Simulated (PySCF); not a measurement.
## C2H9AlFN (SMILES CNC.[F][AlH2]): properties at several levels of theory

```tsv
quantity	value	level	conditions
dipole moment	5.61 D	CAM-B3LYP/def2-TZVP, PySCF	[1]
dipole moment	5.46 D	PBE/def2-TZVP, PySCF	[1]
highest occupied level	-8.95 eV	CAM-B3LYP/def2-TZVP, PySCF	[1]
highest occupied level	-6.21 eV	PBE/def2-TZVP, PySCF	[1]
mean static polarisability	59.3 bohr³	CAM-B3LYP/def2-TZVP, PySCF	[1]
mean static polarisability	62.6 bohr³	PBE/def2-TZVP, PySCF	[1]
orbital gap	10.03 eV	CAM-B3LYP/def2-TZVP, PySCF	[1]
orbital gap	5.64 eV	PBE/def2-TZVP, PySCF	[1]
```

[1] gas phase, geometry PBE0-D3(BJ)/def2-SVP.

Read each number with its level of theory.
